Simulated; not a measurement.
In₂GaAs₃:
```cif
data_As6Ga2In4
_chemical_formula_sum 'In4 Ga2 As6'
_space_group_name_H-M_alt 'I-4m2'
_space_group_IT_number 119
_space_group_name_Hall 'I -4 -2'
_cell_length_a 4.20677
_cell_length_b 4.20677
_cell_length_c 17.97698
_cell_angle_alpha 90.000
_cell_angle_beta 90.000
_cell_angle_gamma 90.000
loop_
_atom_site_label
_atom_site_type_symbol
_atom_site_symmetry_multiplicity
_atom_site_Wyckoff_symbol
_atom_site_fract_x
_atom_site_fract_y
_atom_site_fract_z
_atom_site_occupancy
In1 In 4 e 0.00000 0.00000 0.33722 1
Ga1 Ga 2 a 0.00000 0.00000 0.00000 1
As1 As 2 d 0.50000 0.00000 0.25000 1
As2 As 4 f 0.00000 0.50000 0.07492 1
```
(The calculation used a cell of 6 atoms; values per cell refer to that cell.)

Relaxed at zero pressure with the unnamed program at the r²SCAN level (PAW).

The volume is lowered by 3 % and shape and atoms relax at that volume. What pressure results, and how do the axes share the change?

2.0 GPa; a -1.0 %, b -1.0 %, c -1.0 %; the energy rises by 5 meV/atom.

The gap sampled on the k-mesh is 0.20 eV before. And after?

0.38 eV.

Give the new structure.


Space group I-4m2 (No. 119); a = b = 4.1631 Å, c = 17.8051 Å, α = β = γ = 90.00°

```json
[
 {"atom": "In", "site": "4e", "symmetry": "2mm.", "x": "0.0000", "y": "0.0000", "z": "0.3373"},
 {"atom": "Ga", "site": "2a", "symmetry": "-4m2", "x": "0.0000", "y": "0.0000", "z": "0.0000"},
 {"atom": "As", "site": "2d", "symmetry": "-4m2", "x": "0.5000", "y": "0.0000", "z": "0.2500"},
 {"atom": "As", "site": "4f", "symmetry": "2mm.", "x": "0.0000", "y": "0.5000", "z": "0.0747"}
]
```

The phase is kept; no other phase was compared at this pressure.

The workflow started from a Materials Project entry (that database holds measured and hypothetical structures alike); the Crystallography Open Database copy checked does not list it. With In and Ga taken as one species the cell has the higher symmetry F-43m, so it may be an ordered model of a mixed-site phase. Its standing as an ambient phase is unchecked. The r²SCAN relaxation kept the symmetry of its start; its stability against distortions is not shown here. Spin–orbit coupling is left out wherever it is not named.

Potentials: the later of the program's two PAW sets.
